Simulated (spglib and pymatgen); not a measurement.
Space group C2/m (No. 12); a = 6.5204 Å, b = 8.5153 Å, c = 4.6915 Å, α = γ = 90.00°, β = 102.73°

```json
[
 {"atom": "Sc", "site": "4g", "symmetry": "2", "x": "0.0000", "y": "0.3097", "z": "0.0000"},
 {"atom": "Si", "site": "4i", "symmetry": "m", "x": "0.2237", "y": "0.0000", "z": "0.4080"},
 {"atom": "O", "site": "8j", "symmetry": "1", "x": "0.2359", "y": "0.1574", "z": "0.2134"},
 {"atom": "O", "site": "2c", "symmetry": "2/m", "x": "0.5000", "y": "0.5000", "z": "0.5000"},
 {"atom": "O", "site": "4i", "symmetry": "m", "x": "0.1063", "y": "0.5000", "z": "0.2801"}
]
```

Q: List the strongest reflections for neutron radiation (λ = 1.5401 Å).

A: Simulated powder pattern, neutron, λ = 1.5401 Å (kinematic, ideal powder, no thermal factors, coherent scattering alone; the 30 strongest lines at most, above 1 %, up to 2θ = 90°):

```
2θ (°)  d (Å)  I/Imax (%)       hkl
------  -----  ----------  --------
17.38   5.096          21     (110)
19.38   4.576          19     (001)
28.39   3.140          47     (111)
28.60   3.117         100     (021)
30.46   2.932          47  (-2 0 1)
34.57   2.592          19     (130)
41.51   2.173          70     (131)
43.28   2.088          31  (-2 0 2)
43.55   2.076          27     (221)
44.19   2.047          57  (-3 1 1)
48.50   1.875          35  (-2 2 2)
50.74   1.797          17  (-1 3 2)
53.92   1.699          32     (330)
54.11   1.693          19  (-3 3 1)
54.24   1.689          33     (202)
55.87   1.644          72     (132)
57.93   1.590          27     (400)
58.46   1.577          16  (-1 5 1)
60.84   1.521          21     (151)
61.96   1.496          29  (-3 3 2)
65.46   1.424          24  (-2 2 3)
65.72   1.419          39     (060)
68.43   1.369          37  (-1 3 3)
70.31   1.337          22     (421)
71.07   1.325          38  (-3 5 1)
79.26   1.207          23  (-4 4 2)
80.14   1.196          18  (-4 2 3)
83.12   1.161          19     (530)
84.02   1.151          20     (511)
84.61   1.144          16     (004)
```

Structure: Materials Project mp-5594, relaxed with DFT. By spglib and pymatgen, symprec 0.01 Å.
